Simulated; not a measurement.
A starting guess for Y$_{2}$N:

```
CELL_PARAMETERS angstrom
      5.02302     0.00000     0.00000
      0.00000     5.02302     0.00000
      0.00000     0.00000     7.66436
ATOMIC_POSITIONS crystal
  Y  0.00000 0.00000 0.00000
  Y  0.50000 0.50000 0.00000
  Y  0.50000 0.00000 0.27000
  Y  0.00000 0.50000 0.73000
  N  0.50000 0.00000 0.70000
  N  0.00000 0.50000 0.30000
```

Problem. What pressure and largest force component does the unnamed program at the PBE+D3(BJ) level (PAW) find here?

Solution. -8.1 GPa and 4.06 eV/Å.

Problem. Cell and atoms are relaxed under the start's symmetry. What changes?

Solution. The volume shrinks by 39.7 % and the energy changes by -2665 meV/atom; space group P4/mmm (from P4/nmm). Structure at the end of this first relaxation, on a coarse k-mesh:
```
CELL_PARAMETERS angstrom
      4.93351     0.00000     0.00000
      0.00000     4.93351     0.00000
      0.00000     0.00000     4.79262
ATOMIC_POSITIONS crystal
  Y  0.00000 0.00000 0.00000
  Y  0.50000 0.50000 0.00000
  Y  0.50000 0.00000 0.50000
  Y  0.00000 0.50000 0.50000
  N  0.50000 0.00000 0.00000
  N  0.00000 0.50000 0.00000
```

The cell is a constructed one: a structure type filled with these elements; neither database checked (COD, Materials Project) lists it. Its standing as an ambient phase is unchecked. The PBE+D3(BJ) relaxation kept the symmetry of its start; whether a distortion lowers the energy is not shown. The run is not spin-polarised.

Potentials: the later of the program's two PAW sets.
